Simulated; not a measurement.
WC$_{2}$:
```cif
data_C4W2
_chemical_formula_sum 'W2 C4'
_space_group_name_H-M_alt 'P 1'
_space_group_IT_number 1
_cell_length_a 3.25354
_cell_length_b 3.25354
_cell_length_c 9.38797
_cell_angle_alpha 90.000
_cell_angle_beta 90.000
_cell_angle_gamma 120.000
loop_
_space_group_symop_operation_xyz
  'x, y, z'
loop_
_atom_site_label
_atom_site_type_symbol
_atom_site_fract_x
_atom_site_fract_y
_atom_site_fract_z
_atom_site_occupancy
W1 W 0.33333 0.66667 0.25000 1
W2 W 0.66667 0.33333 0.75000 1
C1 C 0.33333 0.66667 0.84019 1
C2 C 0.66667 0.33333 0.34019 1
C3 C 0.66667 0.33333 0.15981 1
C4 C 0.33333 0.66667 0.65981 1
```

Relaxed with r²SCAN+D4.

### Question
Tabulate the valence density and the electron localisation function along the shortest W–C contact (2.06 Å), r²SCAN+D4 in a plane-wave PAW code.

### Answer


```csv
distance from W (Å),density (e/Å³),ELF
0.21,5.54,0.20
0.31,5.75,0.41
0.41,5.46,0.58
0.52,4.63,0.66
0.62,3.50,0.65
0.72,2.40,0.56
0.82,1.58,0.44
0.93,1.11,0.35
1.03,0.92,0.37
1.13,0.89,0.51
1.24,0.96,0.68
1.34,1.10,0.77
1.44,1.30,0.78
1.55,1.52,0.72
1.65,1.67,0.56
1.75,1.69,0.30
1.85,1.58,0.09
```

The density is the valence pseudo-density with augmentation charge, so density and ELF within about 1 Å of a nucleus are not all-electron values.

Space group P6_3/mmc. The start of the workflow was typed in or built on a structure type; neither database checked (COD, Materials Project) lists it. Its standing as an ambient phase is unchecked. Symmetry was held in the r²SCAN+D4 relaxation; its stability against distortions is not shown here. The run is not spin-polarised. Its formation energy is positive at this level, so the cell may be metastable or incomplete. Scalar-relativistic: spin–orbit coupling is off unless named, which matters more the heavier the elements.

Potentials: the earlier of the program's two PAW sets. The files were generated under PBE; for other functionals the program regenerates the frozen cores, and for LDA and PBEsol the local potential too.
